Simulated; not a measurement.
GeP3:
```cif
data_Ge6P18
_chemical_formula_sum 'Ge6 P18'
_space_group_name_H-M_alt 'R-3m :H'
_space_group_IT_number 166
_space_group_name_Hall '-R 3 2"'
_cell_length_a 6.99711
_cell_length_b 6.99711
_cell_length_c 9.47536
_cell_angle_alpha 90.000
_cell_angle_beta 90.000
_cell_angle_gamma 120.000
loop_
_atom_site_label
_atom_site_type_symbol
_atom_site_symmetry_multiplicity
_atom_site_Wyckoff_symbol
_atom_site_fract_x
_atom_site_fract_y
_atom_site_fract_z
_atom_site_occupancy
Ge1 Ge 6 c 0.00000 0.00000 0.26285 1
P1 P 18 h 0.15886 0.31771 0.05878 1
```
(The calculation used a cell of 8 atoms; values per cell refer to that cell.)

Relaxed at zero pressure with LDA in a plane-wave PAW code.

Question: The volume is lowered by 3 % and shape and atoms relax at that volume. What pressure results, and how do the axes share the change?

Answer: 2.2 GPa; a -0.7 %, b -0.7 %, c -1.6 %; the energy rises by 3 meV/atom.

Question: Give the new structure.

Answer: 
Space group R-3m, hexagonal axes (No. 166); a = b = 6.949 Å, c = 9.320 Å, α = β = 90.00°, γ = 120.00°

```json
[
 {"atom": "Ge", "site": "6c", "symmetry": "3m", "x": "0.0000", "y": "0.0000", "z": "0.2630"},
 {"atom": "P", "site": "18h", "symmetry": ".m", "x": "0.1591", "y": "0.3182", "z": "0.0604"}
]
```

The phase is kept; no other phase was compared at this pressure.

The workflow started from an entry of the Crystallography Open Database (COD). Its standing as an ambient phase is unchecked. The cell was relaxed with LDA under the symmetry of its start; its stability against distortions is not shown here. A crystal of weakly bound layers computed without a dispersion correction: the cell and the soft elastic constants depend strongly on that.

Potentials: the later of the program's two PAW sets.
